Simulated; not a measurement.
Given:

GaAs:
```
CELL_PARAMETERS angstrom
      0.00000     2.80133     2.80133
      2.80133     0.00000     2.80133
      2.80133     2.80133     0.00000
ATOMIC_POSITIONS crystal
  Ga 0.00000 0.00000 0.00000
  As 0.75000 0.75000 0.75000
```

This is the LDA-relaxed structure.

Q: All from DFT-LDA with PAW potentials, unless another level is named. Predict the static dielectric constant ε0 (ions relaxed, cell fixed).

A: 15.8.

Q: Predict the electronic dielectric constant ε∞ (DFPT).

A: 14.0.

Q: Predict the Born charges (a third of the trace).

A: Ga +2.06, As -2.06 e.

Space group F-43m (zinc blende). Symmetry was held in the LDA relaxation. Scalar-relativistic: spin–orbit coupling is off unless named, which matters more the heavier the elements.

Potentials: the earlier of the program's two PAW sets. The files were generated under PBE; for other functionals the program regenerates the frozen cores, and for LDA and PBEsol the local potential too.
